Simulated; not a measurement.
Cells of relaxed bulk YIn3 (Pm-3m, 25.16 Å³/atom, gap on the mesh 0.00 eV) whose upper half is shifted onto another sublattice; atoms and the cell's height are relaxed. Energies are the mean of the cell's two boundaries over the bulk on a matched mesh.

Computed with DFT PBE, scalar-relativistic, plane waves, PAW.

Cutoff 420 eV, Gaussian smearing of 0.10 eV, energies at zero smearing, symmetry of each start kept, no spin polarisation.

```tsv
start	atoms	k mesh	boundary energy (mJ/m²)	boundary energy on a denser mesh (mJ/m²)	excess width (Å)	gap on the mesh (eV)	denser mesh
(110), shift by [0.5, 0.5, 0] of the cube	16	8×6×3	392	378	0.22	0	12×9×6
(110), shift by [0.5, 0, 0.5] of the cube	16	8×6×3	345	347	0.19	0	12×9×6
```

Small energy differences in metals hang on the k mesh (about 10 mJ/m² or 1 to 2 meV/atom on the mesh of the relaxation).

Cost: 2 runs of about 43 core-minutes in all, on Arm Neoverse V1 (shared hosts).